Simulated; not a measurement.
Consider the following.

GaSb:
```yaml
crystal:
  lattice:
    - [4.31284, 0.00000, 0.00000]
    - [-2.15642, 3.73503, 0.00000]
    - [0.00000, 0.00000, 14.15461]
  atoms:
    - { symbol: Ga, position: [0.66667, 0.33333, 0.99977] }
    - { symbol: Sb, position: [0.66667, 0.33333, 0.18776] }
    - { symbol: Ga, position: [0.00000, 0.00000, 0.25049] }
    - { symbol: Sb, position: [0.00000, 0.00000, 0.43698] }
    - { symbol: Ga, position: [0.33333, 0.66667, 0.49977] }
    - { symbol: Sb, position: [0.33333, 0.66667, 0.68776] }
    - { symbol: Ga, position: [0.00000, 0.00000, 0.75049] }
    - { symbol: Sb, position: [0.00000, 0.00000, 0.93698] }
```

This is the PBEsol-relaxed structure.

Q: All from PBEsol in a plane-wave PAW code, unless another level is named. Give the highest zone-centre frequency.

A: 220 cm⁻¹.

Q: What about the bulk modulus (Birch–Murnaghan fit)?

A: 51.5 GPa.

Space group P6_3mc. The start of the workflow was typed in or built on a structure type; the Crystallography Open Database copy checked does not list it. It is not the phase usual at ambient conditions (space group No. 216). The cell was relaxed with PBEsol under the symmetry of its start; of distortions, only those at the zone centre were tested. As this level gives no gap, phonon frequencies hold no LO–TO term and depend on the k-mesh and smearing (Fermi–Dirac, 0.1 eV here). Spin–orbit coupling is left out wherever it is not named.

Potentials: the earlier of the program's two PAW sets. The files were generated under PBE; for other functionals the program regenerates the frozen cores, and for LDA and PBEsol the local potential too.
